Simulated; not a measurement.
An input:

Input:
```yaml
crystal:
  lattice:
    - [1.72394, -5.24198, 0.0]
    - [1.72394, 5.24198, 0.0]
    - [0.0, 0.0, 4.32673]
  atoms:
    - { symbol: Te, position: [0.639, 0.361, 0.25] }
    - { symbol: Pt, position: [0.918, 0.082, 0.25] }
    - { symbol: Te, position: [0.361, 0.639, 0.75] }
    - { symbol: Pt, position: [0.082, 0.918, 0.75] }
kpoints:
  mp_grid: { grid: [7, 7, 6] }
basis: { xc_grid: 2 }
hamiltonian:
  xc: pbesol
  pseudopotentials: { kind: paw }
scf:
  occupations: { method: gaussian, width: 0.05 }
relax:
  f_tol: 0.02
  max_steps: 150
  cell: {}
output: { eigenvalues: true }
```

### Question
How many symmetry operations and irreducible k-points will the run report?

### Answer
8 operations, 64 of 294 k-points.

### Question
With a cutoff of 420 eV, how many plane waves at Γ?

### Answer
1543.

It took about 4 core-minutes (a rough figure) on shared server cores.

Space group Cmcm. The start of the workflow was typed in or built on a structure type; neither database checked (COD, Materials Project) lists it. COD files the formula under space group No. 166, 194. Its standing as an ambient phase is unchecked. The PBEsol relaxation kept the symmetry of its start; whether a distortion lowers the energy is not shown. The run is not spin-polarised. Scalar-relativistic: spin–orbit coupling is off unless named, which matters more the heavier the elements.

Potentials: the later of the program's two PAW sets.

The program is a plane-wave DFT code.
